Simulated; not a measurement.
A starting guess for B2Ir:

```
CELL_PARAMETERS angstrom
     -1.34500     1.34500     3.29194
      1.34500    -1.34500     3.29194
      1.34500     1.34500    -3.29194
ATOMIC_POSITIONS crystal
  Ir 0.00000 0.00000 0.00000
  B  0.33530 0.33530 0.00000
  B  0.66470 0.66470 0.00000
```

Q: What pressure and largest force component does the unnamed program at the PBE level (PAW) find here?

A: 58.9 GPa and 1.95 eV/Å.

Q: Cell and atoms are relaxed under the start's symmetry. What changes?

A: The volume grows by 13.3 % and the energy changes by -237 meV/atom; space group I4/mmm. Structure at the end of this first relaxation, on a 12×12×12 k-mesh:
```
CELL_PARAMETERS angstrom
     -1.40141     1.40141     3.43642
      1.40141    -1.40141     3.43642
      1.40141     1.40141    -3.43642
ATOMIC_POSITIONS crystal
  Ir 0.00000 0.00000 0.00000
  B  0.31865 0.31865 0.00000
  B  0.68135 0.68135 0.00000
```

The cell is a constructed one: a structure type filled with these elements; neither database checked (COD, Materials Project) lists it. Its standing as an ambient phase is unchecked. The cell was relaxed with PBE under the symmetry of its start; whether a distortion lowers the energy is not shown. No spin polarisation was allowed. Spin–orbit coupling is left out wherever it is not named.

Potentials: the earlier of the program's two PAW sets.
